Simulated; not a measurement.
ZnS (wurtzite, P6_3mc), DFT-LDA with PAW potentials. The conduction-band minimum lies at Γ, with 1 equivalent valley. Second derivatives d²E/dk² of the lowest band at one valley (eV·Å²), along Cartesian directions:

```
direction  d²E/dk²
---------  -------
[100]        42.34
[010]        42.34
[001]        49.15
[110]        42.34
[101]        45.76
[011]        45.76
```

Q: Find the principal effective masses, the density-of-states mass and the conductivity mass.

A: Off-diagonal terms follow from H_xy = H[110] − (H_xx + H_yy)/2, and m*/mₑ = 7.620 eV·Å² over each eigenvalue: 0.16, 0.18, 0.18. One valley's DOS mass (m₁m₂m₃)^(1/3) = 0.17, conductivity mass 3/(Σ 1/mᵢ) = 0.17 mₑ.

Q: What effective density of states Nc follows at 300 K for parabolic valleys?

A: Nc = 2.509e19 × 1 × (0.17)^(3/2) ≈ 1.8e18 cm⁻³.

Q: With the computed static dielectric constant 8.64 (mean of the diagonal), estimate a hydrogenic donor's binding energy and radius.

A: E = 13.606 eV × 0.17/8.64² ≈ 31 meV; a = 0.529 Å × ε/m* ≈ 27 Å. Semilocal masses tend to be too small when the gap is underestimated.

Symmetry was held in the LDA relaxation.

Potentials: the earlier of the program's two PAW sets. The files were generated under PBE; for other functionals the program regenerates the frozen cores, and for LDA and PBEsol the local potential too.
